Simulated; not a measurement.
Total density of states per atom from DFT-PBE with PAW potentials, in 0.25 eV bins, energy from the Fermi level:

```
E (eV) | states/eV/atom
    -4.80 |  0.00
    -4.55 | ############################## 28.0
    -4.30 |  0.07
    -4.05 |  0.09
    -3.80 |  0.12
    -3.55 |  0.16
    -3.30 |  0.19
    -3.05 |  0.20
    -2.80 |  0.23
    -2.55 |  0.29
    -2.30 |  0.39
    -2.05 | # 0.70
    -1.80 | # 0.90
    -1.55 | # 0.88
    -1.30 | # 1.03
    -1.05 | # 1.25
    -0.80 | # 1.37
    -0.55 | # 1.01
    -0.30 | ## 2.18
    -0.05 | # 1.37
     0.20 | ### 2.42
     0.45 | ###### 5.15
     0.70 | ###################### 20.5
     0.95 | #### 3.28
     1.20 | ## 1.47
     1.45 | ## 1.95
     1.70 | ## 1.91
     1.95 | ## 2.06
     2.20 | ## 2.00
     2.45 | ## 1.71
     2.70 | # 1.37
     2.95 | # 0.80
     3.20 | # 0.60
     3.45 | # 0.71
     3.70 | # 0.75
     3.95 | # 0.74
     4.20 | # 0.78
     4.45 | # 0.85
     4.70 | # 1.06
```

Question: Which of these materials gives this?
(A) Pb, fcc (Cu type)
(B) Al, fcc (Cu type)
(C) Gd, hcp (Mg type)
(D) Na, bcc (W type)

Answer: C, Gd, hcp (Mg type). Within 0.5 eV of the Fermi level: Gd 5d 58 %, Gd 4f 35 %. Projections are on Löwdin-orthogonalised atomic valence shells; empty p or d shells of many metals are not among them.

Space group P6_3/mmc (hcp (Mg type)). The PBE relaxation kept the symmetry of its start, as lowered by the spin order. Spin order of the final state: antiferromagnetic, chosen from 5 collinear starts compared on coarse meshes (ties went to the first, and starts can fall back to one state), not a proven ground state. Textbook magnetic order: ferromagnetic. Caveat: open 4f shells can settle in a state that is not the lowest. No Hubbard U is applied. Spin–orbit coupling is left out wherever it is not named.

Potentials: the later of the program's two PAW sets.
